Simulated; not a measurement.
CdGeO$_{3}$ in space group R-3 (No. 148; Cd on 6c, Ge on 6c, O on 18f), PBE in a plane-wave PAW code, all energies at zero smearing, with the estimated change up to a 700 eV cutoff added, with one set of potentials and settings (totals compare only within such a set). Cell of 10 atoms (2 Cd, 2 Ge, 6 O): -28502.833 eV.

| element | reference phase | E (eV/atom) |
|---|---|---|
| Cd | P6_3/mmc, 2 atoms in the cell | -8254.4547 |
| Ge | Fd-3m, 2 atoms in the cell | -4294.9847 |
| O | C2/m, 4 atoms in the cell, spin-polarised | -565.0000 |

Formation energy per atom, worked out: (-28502.833 − 2×(-8254.4547) − 2×(-4294.9847) − 6×(-565.0000))/10 = -1.395 eV/atom (-135 kJ per mol of atoms), at 0 K, without zero-point energy or fitted corrections.

The workflow started from a Materials Project entry (that database holds measured and hypothetical structures alike); the Crystallography Open Database copy checked does not list it. COD files the formula under space group No. 15, so this cell is another polymorph or a model. Its standing as an ambient phase is unchecked. The cell was relaxed with PBE under the symmetry of its start; its stability against distortions is not shown here. The references are the lowest solids computed at this level, not always the standard phases (solids in place of the gases).

Potentials: the later of the program's two PAW sets.
